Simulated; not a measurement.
SrTiO3 (cubic perovskite), relaxed and computed with several functionals (plane waves, PAW). Much of their spread follows the volume that each gives.

```tsv
functional	V (Å³/atom)	B₀ by P(V) fit (GPa)
LDA	11.46	202
r²SCAN	11.93	189
PBE	12.20	170
PBEsol	11.79	186
HSE06	11.82	?
```

Fit a straight line to ln B₀ against ln V and predict the withheld value.

Least squares on the 4 shown rows: ln B₀ = -2.59 × ln V + (11.629), with a scatter of 2.0 %. For HSE06 this gives 187. The run itself gave 194, a miss of 3.6 % of that.

Unstable at this level: SrTiO3, cubic perovskite with LDA; SrTiO3, cubic perovskite with r²SCAN; SrTiO3, cubic perovskite with PBEsol. All cells were relaxed under the symmetry of their starts (and spin orders); stability against distortions was not tested throughout. Rows with no word on spin ran without spin polarisation. Scalar-relativistic: spin–orbit coupling is off unless named, which matters more the heavier the elements.

Potentials: the earlier of the program's two PAW sets. The files were generated under PBE; for other functionals the program regenerates the frozen cores, and for LDA and PBEsol the local potential too.

The program is a plane-wave DFT code.
